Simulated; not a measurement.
## TiRu: reading a single point

```yaml
crystal:
  lattice:
    - [3.10821, 0.00000, 0.00000]
    - [0.00000, 3.10821, 0.00000]
    - [0.00000, 0.00000, 3.10821]
  atoms:
    - { symbol: Ru, position: [0.00000, 0.00000, 0.00000] }
    - { symbol: Ti, position: [0.50000, 0.50000, 0.50000] }
```

Single point with PBEsol, no spin polarisation. Cutoff 420 eV, PAW datasets, 11×11×11 Γ-centred k mesh, fermi-dirac filling (width 0.1 eV).

Problem. What do density and ELF say about some of the short contacts?

Solution. Ru–Ti at 2.69 Å: least valence density 0.30 e/Å³ and ELF 0.21 there. Ru–Ru at 3.11 Å: least valence density 0.26 e/Å³ and ELF 0.41 there. Ti–Ti at 3.11 Å: least valence density 0.17 e/Å³ and ELF 0.27 there. Both are smooth PAW fields, read partly inside the augmentation spheres.

Problem. Is it stable against the elements?

Solution. -0.72 eV an atom against the elements' usual phases (free molecules for gases, crystals otherwise, with no correction for O₂ or N₂), so it is bound against them; other compounds may still compete. Relaxing would lower it.

Problem. Is the cell too large or too small?

Solution. The pressure is -12.4 GPa (compression positive), so with the atoms held at these fractions the cell would first shrink.

Problem. Are the atoms at rest?

Solution. The forces vanish by the symmetry of the sites.

Problem. Is there a gap?

Solution. It is a metal, with about 0.5 states/eV a cell as the mean within 0.25 eV of the Fermi level, mostly Ti d (51 %) and Ru d (27 %).

Problem. How is the charge shared?

Solution. Bader charges in e: Ti +1.31, Ru -1.31. In the mean Ti gives up most and Ru takes most.

Origin: a database entry at a rescaled volume. Caveats: atoms or cell far from equilibrium.

Run time: the run behind this (2 atoms in its input) took 7.6 s of wall time on one thread (processor not recorded). The program was a development build.
